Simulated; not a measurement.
AsRu:
```
AsRu
1.0
    3.03990     0.00000     0.00000
    0.00000     3.03990     0.00000
    0.00000     0.00000     3.03990
Ru As
1 1
Direct
  0.00000   0.00000   0.00000
  0.50000   0.50000   0.50000
```

Relaxed with PBEsol. Special points in fractions of this cell's reciprocal vectors: Γ (0.000, 0.000, 0.000); X (0.000, 0.500, 0.000); M (0.500, 0.500, 0.000); R (0.500, 0.500, 0.500).

List the band energies nearest the Fermi level at these points for PBEsol with spin–orbit coupling in a plane-wave PAW code.

In eV from the Fermi level; about four levels below and three above (degenerate sets whole), none deeper than 8.9 eV; points with the same levels are listed once.

```json
[
 {"k": "Γ", "below": "-1.02 -1.02 -0.14 -0.14", "above": "0.37 0.37 0.37 0.37"},
 {"k": "X", "below": "-3.71 -3.71 -0.98 -0.98", "above": "0.32 0.32 5.40 5.40"},
 {"k": "M", "below": "-2.46 -2.46 -2.35 -2.35", "above": "0.00 0.00 0.30 0.30"},
 {"k": "R", "below": "-7.42 -7.42 -7.42 -7.42", "above": "0.18 0.18 0.18 0.18"}
]
```

Space group Pm-3m (CsCl type). A made-up cell: these elements were put on the sites of a structure type; neither database checked (COD, Materials Project) lists it. Whether it is the stable phase at ambient conditions was not checked. The cell was relaxed with PBEsol under the symmetry of its start; of distortions, only those at the zone centre were tested. No spin polarisation was allowed.

Potentials: the earlier of the program's two PAW sets. The files were generated under PBE; for other functionals the program regenerates the frozen cores, and for LDA and PBEsol the local potential too.
